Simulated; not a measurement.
# Ti₃Al₂ and its competing phases

The calculation used DFT PBE, scalar-relativistic, plane waves, PAW. Settings: cutoff 420 eV, Γ-centred meshes spaced at most about 0.3 Å⁻¹, and about 0.25 Å⁻¹ or finer for metals (2π included), Gaussian smearing. No spin polarisation.

Energies over the elements count from the elements' standard structures at the same level, with no fitted energy shifts.

All energies are static (0 K, no zero-point motion).

The competitors are the elements and 7 reference phases of this chemical system (from databases or known types: Ti2Al, Ti3Al, Ti3Al5, Ti5Al11, TiAl, TiAl2, TiAl3), relaxed at the same level; other known phases may be missing.

The candidate was reached from: random cell.

```
Ti Al
1.0
     4.67933    0.00000    0.00000
     0.00000    4.67933    0.00000
     0.00000    0.00000    4.67933
Ti Al
3 2
Direct
  0.50000 0.00000 0.00000
  0.00000 0.50000 0.00000
  0.00000 0.00000 0.50000
  0.50000 0.50000 0.50000
  0.00000 0.00000 0.00000
```

Problem. Where does it stand against these competitors?

Solution. Not stable. Its formation energy is 0.602 eV/atom. The lowest competing mixture at this composition is this:

| phase | space group | source | share of atoms | ΔE_f (eV/atom) |
| --- | --- | --- | --- | --- |
| TiAl | P4/mmm (No. 123) | COD | 0.6000 | -0.406 |
| Ti3Al | P6_3/mmc (No. 194) | COD | 0.4000 | -0.280 |

The mixture lies at -0.356 eV/atom, and the candidate lies 0.96 eV/atom above it. The candidate matches no cell in the subsets of the Crystallography Open Database and the Materials Project at hand. The margin is far too high for a likely synthesis. Shaken at random and relaxed again it fell by 0.58 eV/atom, so it probably isn't a firm minimum.
